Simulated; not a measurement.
Mg₂Si (antifluorite type, space group Fm-3m)

```
CELL_PARAMETERS angstrom
      0.00000     3.18242     3.18242
      3.18242     0.00000     3.18242
      3.18242     3.18242     0.00000
ATOMIC_POSITIONS crystal
  Si 0.00000 0.00000 0.00000
  Mg 0.25000 0.25000 0.25000
  Mg 0.75000 0.75000 0.75000
```

In this cell atom 1 (Si, nearest neighbour Mg at 2.756 Å; its periodic images, 4.5 Å or more away, move with it) is moved by u·(1.000, 0.000, 0.000) + v·(0.000, 0.000, 1.000); the rest is frozen.

Computed with PBE (plane waves to 420 eV, PAW, scalar-relativistic). k mesh 7×7×7 (Γ-centred), Fermi-Dirac smearing 0.05 eV. Stress and pressure are positive under compression. Mg2Si was relaxed with its symmetry unable to fall.

Changes of P (GPa) from the point u = 0.000 Å, v = 0.000 Å when one coordinate moves alone (two changes are said to add if the coupling is within 5 % of the smaller one, nearly so within 20 %):

| point | change |
|---|---|
| u = 0.000 Å, v = -0.410 Å | 2.971 |
| u = 0.000 Å, v = -0.205 Å | 0.776 |
| u = -0.410 Å, v = 0.000 Å | 2.971 |
| u = -0.205 Å, v = 0.000 Å | 0.776 |
| u = 0.205 Å, v = 0.000 Å | 0.776 |
| u = 0.410 Å, v = 0.000 Å | 2.971 |
| u = 0.000 Å, v = 0.205 Å | 0.776 |
| u = 0.000 Å, v = 0.410 Å | 2.971 |

**Question.** What is the change at u = -0.205 Å, v = -0.205 Å, where both move, and how far is it from the sum?

**Answer.** The sum of the single changes is 0.776 + (0.776) = 1.552; the calculation gives 1.590, so they add (within 5 % of the smaller single change).

**Question.** What is the change at u = -0.410 Å, v = -0.205 Å, where both move, and how far is it from the sum?

**Answer.** The sum of the single changes is 2.971 + (0.776) = 3.747; the calculation gives 3.896, so the coupling contributes 0.149 (under 20 % of the smaller single change, nearly additive).

**Question.** What is the change at u = -0.410 Å, v = -0.410 Å, where both move, and how far is it from the sum?

**Answer.** The sum of the single changes is 2.971 + (2.971) = 5.942; the calculation gives 6.516, so the coupling contributes 0.574 (under 20 % of the smaller single change, nearly additive).

(For displaced atoms, the force is minus the slope of the energy, and its curvature is a force constant, which sets phonon frequencies.)
